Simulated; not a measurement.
Relaxed-ion elastic tensor of ZrAg (rock salt, Fm-3m) in GPa (Voigt order), DFT-PBEsol with PAW potentials; density 7.59 g/cm³, 21.77 Å³ per atom.

|  | 1 | 2 | 3 | 4 | 5 | 6 |
|---|---|---|---|---|---|---|
| 1 | 204 | 51.6 | 51.6 | 0.0 | 0.0 | 0.0 |
| 2 | 51.6 | 204 | 51.6 | 0.0 | 0.0 | 0.0 |
| 3 | 51.6 | 51.6 | 204 | 0.0 | 0.0 | 0.0 |
| 4 | 0.0 | 0.0 | 0.0 | -21.2 | 0.0 | 0.0 |
| 5 | 0.0 | 0.0 | 0.0 | 0.0 | -21.2 | 0.0 |
| 6 | 0.0 | 0.0 | 0.0 | 0.0 | 0.0 | -21.2 |

Q: Is the crystal mechanically stable?

A: No: the smallest eigenvalue of C is -21.2 GPa.

The start of the workflow was typed in or built on a structure type; neither database checked (COD, Materials Project) lists it. COD files the formula under space group No. 129, so this cell is another polymorph or a model. Whether it is the stable phase at ambient conditions was not checked. The PBEsol relaxation kept the symmetry of its start. At this level the phase is mechanically unstable. No spin polarisation was allowed. Its formation energy is positive at this level, so the cell may be metastable or incomplete. As this level gives no gap, shear constants depend on the k-mesh and smearing (Fermi–Dirac, 0.1 eV here).

Potentials: the earlier of the program's two PAW sets. The files were generated under PBE; for other functionals the program regenerates the frozen cores, and for LDA and PBEsol the local potential too.
